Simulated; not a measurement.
AgYTe2, ordered on the rocksalt lattice (R-3m) with 4 atoms a cell, relaxed with r2SCAN, was run in a plane-wave code under altered settings. All numbers are computed, without spin polarisation but where a row says otherwise.

```
Ag Y Te
1.0
     2.19896    1.26957    7.00552
    -2.19896    1.26957    7.00552
     0.00000   -2.53913    7.00552
Ag Y Te
1 1 2
Direct
  0.00000 0.00000 0.00000
  0.50000 0.50000 0.50000
  0.25107 0.25107 0.25107
  0.74893 0.74893 0.74893
```

The base run's other keys:
```yaml
kpoints:
  mp_grid: { grid: [4, 4, 4] }
hamiltonian:
  xc: hse06
scf:
  occupations: { method: fixed }
  n_extra_bands: 5
```

It takes 17 iterations with 2315 plane waves at 420 eV and 13 k points, and leaves a mean stress of -0.11 GPa. The gap over this mesh is 1.575 eV. It ran on 4 threads of Arm Neoverse N1, with other jobs on the host.

Outcomes, with energy and stress as changes against the base:
```tsv
setting	outcome	ΔF (meV/atom)	Δ mean stress (GPa)	gap on the mesh (eV)	iterations	wall time
hamiltonian.xc: wpbeh	converged	–	+0.4	1.553	18	55 s
PBE hybrid, exx coeff 0.2, unscreened	converged	–	+0.1	1.937	17	54 s
kpoints.mp_grid.grid: [2, 2, 2]	converged	+194	+1.1	1.636	20	13 s
```
A dash marks a value that wasn't obtained or can't be compared. Stress is positive in compression. The base took 54 s.

- hamiltonian.xc: wpbeh. The mean stress moves by +0.4 GPa and the gap on the mesh by -0.022 eV (to 1.553). It's another functional on the same cell, so totals aren't comparable.
- PBE hybrid, exx coeff 0.2, unscreened. That is 20 % exact exchange, at all ranges, against HSE06's 25 % screened at 0.208 1/Å. The mean stress moves by +0.1 GPa and the gap on the mesh by +0.361 eV (to 1.937). Totals of different functionals aren't comparable.
- kpoints.mp_grid.grid: [2, 2, 2]. The free energy moves by +194 meV an atom, the mean stress by +1.1 GPa and the gap on the mesh by +0.061 eV (to 1.636). The mesh is too coarse.

No spin-orbit coupling is included; it can move band edges with weight on the heavy atoms by tenths of an eV.

The program warns that its thresholds are loose for a hybrid's stress.

The meshes of the hybrids are coarse, so their gaps aren't converged to the digits shown.
